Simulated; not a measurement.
CeSi3Os in space group I4mm (No. 107; Ce on 2a, Si on 2a, Si on 4b, Os on 2a), r²SCAN in a plane-wave PAW code, all energies at zero smearing, with the estimated change up to a 700 eV cutoff added, with one set of potentials and settings (totals compare only within such a set). Cell of 5 atoms (1 Ce, 3 Si, 1 Os): -19907.913 eV.

| element | reference phase | E (eV/atom) |
|---|---|---|
| Ce | Fm-3m, 1 atoms in the cell, no spin polarisation | -6589.7028 |
| Si | Fd-3m, 2 atoms in the cell | -639.0667 |
| Os | P6_3/mmc, 2 atoms in the cell | -11397.6334 |

Formation energy per atom, worked out: (-19907.913 − 1×(-6589.7028) − 3×(-639.0667) − 1×(-11397.6334))/5 = -0.675 eV/atom (-65 kJ per mol of atoms), at 0 K, without zero-point energy or fitted corrections.

The workflow started from a Materials Project entry (that database holds measured and hypothetical structures alike); the Crystallography Open Database copy checked does not list it. Its standing as an ambient phase is unchecked. The r²SCAN relaxation kept the symmetry of its start; whether a distortion lowers the energy is not shown. The final state is ferromagnetic, the only order run, not a proven ground state. Caveat: open 4f shells can settle in a state that is not the lowest. Other orbital occupations within this spin state were not tried. No Hubbard U is applied. The references are the lowest solids computed at this level, not always the standard phases. Elemental Ce was run without spin polarisation, unlike the compound; if a magnetic state of Ce lies lower, the formation energy is less negative than given here. Scalar-relativistic: spin–orbit coupling is off unless named, which matters more the heavier the elements.

Potentials: the later of the program's two PAW sets.
